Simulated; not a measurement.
Si:
Space group P6₃/mmc (No. 194); a = 3.8326 Å, b = 3.8326 Å, c = 6.3260 Å, α = 90.00°, β = 90.00°, γ = 120.00°

| atom | site | symmetry | x | y | z |
|---|---|---|---|---|---|
| Si | 4f | 3m. | 0.3333 | 0.6667 | 0.0628 |

Relaxed at zero pressure with HSE06 (plane waves, PAW).

Q: The volume is raised by 6 % and shape and atoms relax at that volume. What pressure results, and how do the axes share the change?

A: -5.1 GPa; a 2.0 %, b 2.0 %, c 1.9 %; the energy rises by 20 meV/atom.

Q: The gap sampled on the k-mesh is 0.96 eV before. And after?

A: 1.08 eV.

Q: Give the new structure.

A: 
Space group P6₃/mmc (No. 194); a = b = 3.909 Å, c = 6.447 Å, α = β = 90.00°, γ = 120.00°

```json
[
 {"atom": "Si", "site": "4f", "symmetry": "3m.", "x": "0.3333", "y": "0.6667", "z": "0.0626"}
]
```

The phase is kept; no other phase was compared at this pressure.

Space group P6_3/mmc. The first step of the workflow began from a Materials Project structure, measured or hypothetical; the Crystallography Open Database copy checked does not list it. It is not the phase usual at ambient conditions (space group No. 227). The HSE06 relaxation kept the symmetry of its start; whether a distortion lowers the energy is not shown.

Potentials: the earlier of the program's two PAW sets. The files were generated under PBE; for other functionals the program regenerates the frozen cores, and for LDA and PBEsol the local potential too.
